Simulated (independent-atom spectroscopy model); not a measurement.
# X-ray reflectivity of PbS / GaN

Calculated: specular X-ray reflectivity by Parratt recursion with Névot-Croce roughness and Henke factors; no beam divergence or background; θ is the grazing angle of incidence, not 2θ. Photon energy 17479.3 eV; layers from the top.

| layer | density (g/cm³) | thickness (nm) | roughness of its top (nm) |
| --- | --- | --- | --- |
| PbS | 7.01 | 1.97 | 0.25 |
| GaN | 6.15 | substrate | 0.57 |

(θ (°), log₁₀ R): (0.100, -0.05), (0.150, -0.15), (0.200, -1.30), (0.250, -1.87), (0.300, -2.26), (0.350, -2.57), (0.400, -2.83), (0.450, -3.04), (0.500, -3.23), (0.550, -3.41), (0.600, -3.57), (0.650, -3.72), (0.700, -3.87), (0.750, -4.01), (0.800, -4.14), (0.850, -4.27), (0.900, -4.40), (0.950, -4.53), (1.000, -4.65), (1.050, -4.77), (1.100, -4.88), (1.150, -4.99), (1.200, -5.10), (1.250, -5.20), (1.300, -5.30), (1.350, -5.40), (1.400, -5.50), (1.450, -5.59), (1.500, -5.69), (1.550, -5.79), (1.600, -5.88), (1.650, -5.98), (1.700, -6.07), (1.750, -6.17), (1.800, -6.26), (1.850, -6.36), (1.900, -6.45), (1.950, -6.55), (2.000, -6.64), (2.050, -6.74)

The reflectivity stays below one half from 0.2° on. Away from its ends the grid shows no minima deeper than 0.02 in log₁₀ R, and log₁₀ R is -6.7 at 2.05°.
